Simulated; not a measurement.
B2O3 (P3_121), relaxed with r²SCAN (plane waves, PAW): a = b = 4.3427 Å, c = 8.3889 Å, α = β = 90.00°, γ = 120.00°.

- gap (eV): 7.35
- ΔH_f (eV/atom): -2.52
- B₀ by P(V) fit (GPa): 42.5
- K_Hill (GPa): 51.5
- G_Hill (GPa): 50.4
- ε∞: 2.69
- ε0: 4.88
- highest Γ mode, no LO–TO term (cm⁻¹): 1477
- Θ_D (K): 697

Task: The same phase is relaxed and computed with PBEsol in the same code. What are the cell and these values now?

Result: a = b = 4.3481 Å, c = 8.3691 Å, α = β = 90.00°, γ = 120.00°.

gap (eV): 6.37
ΔH_f (eV/atom): -2.39
B₀ by P(V) fit (GPa): 35.1
K_Hill (GPa): 44.0
G_Hill (GPa): 46.0
ε∞: 2.88
ε0: 5.48
highest Γ mode, no LO–TO term (cm⁻¹): 1455
Θ_D (K): 664

Standing as an ambient phase not checked: B2O3, P3_121 (B on 6c, O on 6c, O on 3a). All cells were relaxed under the symmetry of their starts (and spin orders); stability against distortions was not tested throughout.

Potentials: the earlier of the program's two PAW sets. The files were generated under PBE; for other functionals the program regenerates the frozen cores, and for LDA and PBEsol the local potential too.

The program is a plane-wave DFT code.

Formation energies count from the lowest solids of the elements computed at the same level, not from gases.
